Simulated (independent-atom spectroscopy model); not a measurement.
**X-ray reflectivity of LiNbO₃ / CoSi₂ / HfN / GaN**

Simulated: specular X-ray reflectivity by Parratt recursion with Névot-Croce roughness and Henke factors; no beam divergence or background; θ is the grazing angle of incidence, not 2θ. Photon energy 6930.3 eV; layers from the top.

| layer | density (g/cm³) | thickness (nm) | roughness of its top (nm) |
| --- | --- | --- | --- |
| LiNbO₃ | 4.04 | 43.3 | 0.88 |
| CoSi₂ | 4.51 | 50.5 | 0.66 |
| HfN | 13.37 | 2.5 | 0.49 |
| GaN | 6.15 | substrate | 0.83 |

```
θ (°)  log₁₀ R
 0.06    -0.01
 0.07    -0.01
 0.08    -0.01
 0.09    -0.01
  0.1    -0.01
 0.11    -0.02
 0.12    -0.02
 0.13    -0.02
 0.14    -0.02
 0.15    -0.02
 0.16    -0.02
 0.17    -0.03
 0.18    -0.03
 0.19    -0.03
  0.2    -0.03
 0.21    -0.04
 0.22    -0.04
 0.23    -0.04
 0.24    -0.05
 0.25    -0.05
 0.26    -0.06
 0.27    -0.07
 0.28    -0.07
 0.29    -0.09
  0.3    -0.10
 0.31    -0.13
 0.32    -0.19
 0.33    -0.39
 0.34    -0.54
 0.35    -0.57
 0.36    -0.66
 0.37    -1.78
 0.38    -0.65
 0.39    -1.15
  0.4    -1.00
 0.41    -0.73
 0.42    -1.37
 0.43    -1.52
 0.44    -0.94
 0.45    -1.27
```

The reflectivity stays below one half from 0.33° on. Away from its ends the grid shows 3 minima deeper than 0.02 in log₁₀ R, and log₁₀ R is -1.3 at 0.45°.
